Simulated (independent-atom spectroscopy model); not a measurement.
Angle-resolved photoemission from 2.7 nm Al₂O₃ on SiO₂

Model calculation of the angle-resolved photoelectron peak ratio of a uniform film on a substrate, with effective attenuation lengths from TPP-2M inelastic mean free paths (nominal band gaps) corrected for elastic scattering by the single-scattering albedo, Dirac-Hartree-Slater cross sections, magic-angle geometry in the dipole approximation. Angles are from the surface normal. Film Al₂O₃ (3.9 g/cm³) on SiO₂ (2.2 g/cm³), photon energy 9251.7 eV, peaks Al 1s (film) and Si 1s (substrate).

Attenuation lengths: 12.7 nm for the film peak in the film, 12.3 nm for the substrate peak in the film and 15.2 nm in the substrate.

The ratio is R = R∞·[1 − exp(−d/(L_f cos θ))]/exp(−d/(L_s cos θ)), with L_f and L_s the first two lengths and R∞ = 1.304 the ratio of the bulk signals, which holds the third.

```tsv
emission angle (°)	film/substrate ratio
0	0.310
10	0.315
20	0.332
30	0.364
40	0.419
45	0.460
50	0.514
55	0.589
```
